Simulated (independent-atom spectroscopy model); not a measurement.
Electron backscattering and penetration of Ce₂Zn₁₇

Material: Ce₂Zn₁₇, density 7.628 g/cm³ (from a DFT-relaxed cell). Monte Carlo simulation with 6000 electron tracks, free-atom Dirac elastic cross sections and the Joy-Luo stopping power; no straggling, secondaries or channelling.

Input settings:

```yaml
task: "sem"
elements: ["Ce", "Zn"]
counts: [2, 17]
density: 7.628   # g/cm^3
beam_energy: [3, 5, 15]   # keV
tilt: 0   # deg
```

Beam tilt 0° from the normal.

```csv
beam (keV),backscatter coefficient,mean exit energy / beam energy,depth holding 99 % of tracks (nm),median deposition depth (nm),radius holding 90 % of exits (nm)
3,0.33,0.70,63,19,31
5,0.32,0.70,130,40,67
15,0.32,0.70,750,230,420
```

Run: 0.56 s of CPU time on 1 thread of Intel(R) Xeon(R) Processor @ 2.60GHz (shared host), peak memory 0.87 GiB.
